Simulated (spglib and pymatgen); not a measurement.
This cell was written in a non-standard basis with a shifted origin.

```
SrIF
1.0
   -3.93737    -8.54018    -3.23518
   -3.17095     9.90227    -3.01319
    2.27751     8.65657    -0.70391
F I Sr
2 2 2
Direct
  0.75160   0.67683   0.61854
  0.75160   0.17683   0.11854
  0.25160   0.67683   0.44518
  0.25160   0.17683   0.29190
  0.25160   0.67683   0.97072
  0.25160   0.17683   0.76636
```

Q: Reduce this cell to its standard setting and name the space group.

A: Tetragonal, point group 4/mmm, Pearson symbol tP6; the primitive cell holds 6 atoms. Sites, in one of the equivalent choices of origin:

Space group P4/nmm, origin choice 1 (No. 129); a = b = 4.2761 Å, c = 8.9788 Å, α = β = γ = 90.00°

```
atom  site  symmetry       x       y       z
----  ----  --------  ------  ------  ------
Sr      2c       4mm  0.5000  0.0000  0.1478
I       2c       4mm  0.0000  0.5000  0.3266
F       2a      -4m2  0.0000  0.0000  0.0000
```

Structure: Materials Project mp-23046, relaxed with DFT. Worked out with spglib and pymatgen to 0.01 Å.
